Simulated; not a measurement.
## Ba₄MgCoRe₂O₁₂, one structure, two calculations

Cell: a computed structure from the Materials Project (it need not be an observed phase), taken as it stands.

Space group C2/m (No. 12); a = 10.1360, b = 5.8543, c = 10.2641 Å, β = 109.27°.

```
site  Wyckoff  site symmetry       x       y       z
 Ba1       4i              m  0.2866  0.0000  0.8593
 Ba3       4i              m  0.1296  0.0000  0.3887
  Mg       2d            2/m  0.5000  0.0000  0.5000
  Co       2a            2/m  0.0000  0.0000  0.0000
  Re       4i              m  0.4093  0.0000  0.2280
  O9       8j              1  0.5453  0.7606  0.8754
 O10       4i              m  0.7852  0.0000  0.8760
 O15       8j              1  0.3764  0.7716  0.3580
 O16       4i              m  0.6051  0.0000  0.3584
```

One atom of each set is listed; the run and its k-mesh use a cell of 20 atoms with edges of 5.85, 5.85, 10.26 Å.

First run. Level of theory: DFT, PBE, plane waves and PAW, scalar-relativistic, collinear spin, 420 eV cutoff, Γ-centred 5×5×3 k-points, Fermi–Dirac smearing 0.02 eV. Start moments as typed (μB): 3 on each Co, 1 on each Re, none on the rest.

| site | V_zz (10²¹ V/m²) | η | m (μB) |
| --- | --- | --- | --- |
| Ba1 | -2.28 | 0.04 | 0.00 |
| Ba3 | 5.31 | 0.00 | 0.00 |
| Mg | -1.05 | 0.02 | 0.00 |
| Co | 0.58 | 0.21 | 2.28 |
| Re | -9.53 | 0.02 | 0.08 |
| O9 | 3.27 | 0.48 | 0.05 |
| O10 | 3.34 | 0.47 | 0.05 |
| O15 | 3.82 | 0.02 | 0.00 |
| O16 | 3.87 | 0.02 | 0.00 |

Second run. The same atoms and settings, except that the mesh is 7×7×4 and the Fermi–Dirac smearing is 0.05 eV.

(1) Given the first result, estimate the second.

Results:

(1) 

```csv
site,V_zz,η,change of V_zz,m (μB)
Ba1,-2.15,0.04,+0.13,0.00
Ba3,5.35,0.00,+0.04,0.00
Mg,-1.05,0.02,0.00,0.00
Co,0.64,0.20,+0.06,2.27
Re,-7.48,0.02,+2.05,0.07
O9,3.28,0.40,+0.01,0.05
O10,3.35,0.39,+0.01,0.05
O15,3.85,0.04,+0.03,0.00
O16,3.91,0.03,+0.04,0.00
```

The largest change of V_zz is on Re, from -9.53 to -7.48. In per cent, |V_zz| changes by -6 to +1 on Ba, -22 on Re, 0 to +1 on O (all sites that start above 2). The absolute magnetisation of the cell goes from 3.2 to 3.1 μB.

Spin–orbit coupling is left out, which by the program's warning shifts gradients at and beside heavy atoms such as Re by some per cent, and by up to a factor of two. Semilocal functionals can leave a metal where correlation in the d or f shell opens a gap in the real compound, and that would change the values at and beside Co and Re. With these PAW files V_zz is typically within 2 to 3 % of all-electron values, but misses above 10 % occur on Co. The run lost most of its start moments on Re; a state with other moments may lie lower. All moments are parallel here, as the start or the cell imposes; many such compounds order antiparallel, where fields and spin densities carried over to other atoms largely cancel. The magnetic order is the one that the run reached from its start moments, not necessarily the measured one.
For the first run: The largest force is 0.4 eV/Å, so the atoms aren't at the calculated equilibrium and relaxing them would move these values.
For the second run: The largest force is 0.5 eV/Å, so the atoms aren't at the calculated equilibrium and relaxing them would move these values.

Time and hardware: of two timed runs behind this (inputs of 20 atoms), the shorter took 6 min of wall time and the longer 13 min, on 2 threads of Intel Xeon at 2.5 GHz (Skylake/Cascade Lake). Launch command: `dft run input.yaml --threads 2 --pin off --max-ram 5120MiB --backend cpu --events-out ev --progress --plain --runs-dir out`. The hosts were shared, and the program was a development build.
